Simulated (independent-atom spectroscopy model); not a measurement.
**Electron backscattering and penetration of DyZnGa**

Material: DyZnGa, density 8.308 g/cm³ (from a DFT-relaxed cell). Monte Carlo simulation with 6000 electron tracks, free-atom Dirac elastic cross sections and the Joy-Luo stopping power; no straggling, secondaries or channelling.

Beam tilt 0° from the normal.

| beam (keV) | backscatter coefficient | mean exit energy / beam energy | depth holding 99 % of tracks (nm) | median deposition depth (nm) | radius holding 90 % of exits (nm) |
| --- | --- | --- | --- | --- | --- |
| 7 | 0.39 | 0.72 | 220 | 65 | 110 |
| 10 | 0.38 | 0.72 | 380 | 110 | 200 |
| 25 | 0.39 | 0.73 | 1700 | 480 | 900 |

Run: 0.91 s of CPU time on 1 thread of Intel(R) Xeon(R) Processor @ 2.60GHz (shared host), peak memory 0.87 GiB.
